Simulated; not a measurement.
Ba2NF in space group R-3m (No. 166; Ba on 6c, N on 3b, F on 3a) at seven volumes, r²SCAN in a plane-wave PAW code, shape and atoms relaxed at each. One row is withheld.

```json
[
 {"V (Å³/atom)": "20.869", "P (GPa)": "?", "gap on the k-mesh (eV)": "?"},
 {"V (Å³/atom)": "21.557", "P (GPa)": "3.74", "gap on the k-mesh (eV)": "1.05"},
 {"V (Å³/atom)": "22.245", "P (GPa)": "1.71", "gap on the k-mesh (eV)": "1.13"},
 {"V (Å³/atom)": "22.933", "P (GPa)": "0.00", "gap on the k-mesh (eV)": "1.20"},
 {"V (Å³/atom)": "23.621", "P (GPa)": "-1.42", "gap on the k-mesh (eV)": "1.27"},
 {"V (Å³/atom)": "24.309", "P (GPa)": "-2.61", "gap on the k-mesh (eV)": "1.33"},
 {"V (Å³/atom)": "24.997", "P (GPa)": "-3.61", "gap on the k-mesh (eV)": "1.39"}
]
```

**Question.** Fit the shown pressures and predict the withheld one.

**Answer.** P = (3/2)B₀(x^(7/2) − x^(5/2))[1 + (3/4)(B′ − 4)(x − 1)] with x = (V₀/V)^(2/3). Least squares on the six rows gives V₀ = 22.935 Å³/atom, B₀ = 51.8 GPa, B′ = 4.93. At V = 20.869, x = 1.0650 and P = 6.17 GPa. The run itself gave 6.16 GPa.

**Question.** Do the same for the gap.

**Answer.** A parabola in y = ln(V/V₀) gives E_g = 1.20 + (2.3)y + (-2)y² eV; at y = -0.0944 that is 0.97 eV. The run gave 0.96 eV.

The first step of the workflow began from a Materials Project structure, measured or hypothetical; the Crystallography Open Database copy checked does not list it. Its standing as an ambient phase is unchecked. Symmetry was held in the r²SCAN relaxation; its stability against distortions is not shown here. Scalar-relativistic: spin–orbit coupling is off unless named, which matters more the heavier the elements.

Potentials: the later of the program's two PAW sets.
